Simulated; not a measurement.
The relaxed structure here is a generated cell of GaAg: the first start was made by a random draw of sites in a space group, and the end was not matched to a known phase here, so it may be hypothetical.

The end point of a relaxation of GaAg. Level of theory: PBEsol (plane waves to 420 eV, PAW, scalar-relativistic).

```
CELL_PARAMETERS angstrom
     -3.56037     3.56037     3.56037
      3.56037    -3.56037     3.56037
      3.56037     3.56037    -3.56037
ATOMIC_POSITIONS crystal
  Ag 0.75000 0.75000 0.75000
  Ag 0.50000 0.00000 0.75000
  Ag 0.00000 0.75000 0.50000
  Ag 0.75000 0.50000 0.00000
  Ga 0.25000 0.25000 0.25000
  Ga 0.50000 0.00000 0.25000
  Ga 0.00000 0.25000 0.50000
  Ga 0.25000 0.50000 0.00000
```

Question: Determine the symmetry and give the standard cell with its independent sites.

Answer: Space group I4₁32 (No. 214); a = 7.121 Å, b = 7.121 Å, c = 7.121 Å, α = 90.00°, β = 90.00°, γ = 90.00°

| atom | site | symmetry | x | y | z |
|---|---|---|---|---|---|
| Ag | 8b | .32 | 0.3750 | 0.3750 | 0.3750 |
| Ga | 8a | .32 | 0.1250 | 0.1250 | 0.1250 |

Question: Give the shortest distances between elements (the closest pairs, up to four, under 3.6 Å).

Answer: Ag–Ag 2.52 Å; Ga–Ga 2.52 Å; Ag–Ga 3.08 Å.

```json
{
 "volume_per_atom": "22.57 Å³",
 "density": "6.53 g/cm³",
 "band_gap": "no gap (metallic)",
 "Density of states at the Fermi level": "about 0.52 states/eV/atom (0.05 eV Fermi–Dirac broadening, 9×9×9 k-mesh)"
}
```

No spin polarisation in the result.

The run could not lose the symmetry of its start: the end is stationary, and may be a saddle point rather than a minimum.

All atoms sit on sites fixed by symmetry, so only the cell could relax.
